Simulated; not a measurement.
**antifluorite-structured Ra2Si**

Level of theory: DFT, PBEsol, scalar-relativistic, no spin polarisation; plane waves to 600 eV with PAW datasets, Γ-centred 8×8×8 mesh, 0.05 eV Gaussian smearing. The datasets are the program's generated set soft_2.

```cif
data_structure
_symmetry_space_group_name_H-M 'Fm-3m'
_symmetry_Int_Tables_number 225
_cell_length_a 8.0337
_cell_length_b 8.0337
_cell_length_c 8.0337
_cell_angle_alpha 90.000
_cell_angle_beta 90.000
_cell_angle_gamma 90.000
_cell_volume 518.49
loop_
_atom_site_label
_atom_site_type_symbol
_atom_site_symmetry_multiplicity
_atom_site_Wyckoff_symbol
_atom_site_fract_x
_atom_site_fract_y
_atom_site_fract_z
_atom_site_occupancy
Ra1 Ra 8 c 0.25000 0.75000 0.75000 1
Si1 Si 4 a 0.00000 0.00000 0.00000 1
```

The structure was built from a prototype; whether the compound forms in it isn't claimed.

The cell above was scaled in volume, its shape and atoms being fixed by the lattice's symmetry. Energies are counted from the cell above.

| V (Å³/atom) | ΔE (meV/atom) | P (GPa) |
| --- | --- | --- |
| 41.48 | 4.9 | 0.95 |
| 42.34 | ? | ? |
| 43.21 | 0.0 | 0.00 |
| 44.07 | 1.1 | -0.41 |
| 44.94 | 4.4 | -0.78 |

(1) Fill in the withheld row.

(2) What do the points give for the equilibrium volume, the bulk modulus and its pressure derivative (third-order Birch–Murnaghan)?

Answers:

(1) ΔE (meV/atom): 1.2, P (GPa): 0.45.

(2) V0 = 43.20 Å³/atom, B0 = 22 GPa, B0′ = 4.3.

B0·V0 = 21.5 GPa × 43.20 Å³ = 5.80 eV/atom sets the scale: near the minimum ΔE ≈ ½ B0 V0 x², with x = V/V0 − 1, and a pressure of 0.22 GPa squeezes the volume by about 1 %. At the ends of the curve: x = −4.0 % predicts 4.6 meV/atom and the run gives 4.9; x = +4.0 % predicts 4.7 meV/atom and the run gives 4.4. Compression costs more and expansion less than the parabola says, since the crystal stiffens as it shrinks; B0′ measures that.

Scalar-relativistic only: spin–orbit splittings of the heavy atoms' levels are missing. The run is a metal.

Time and hardware: 5 of the runs behind this (PBEsol single point; inputs of 3 atoms) needed 6 to 24 s of wall time each (median 6.3 s), on 4 threads (processor not recorded). The program was a development build.
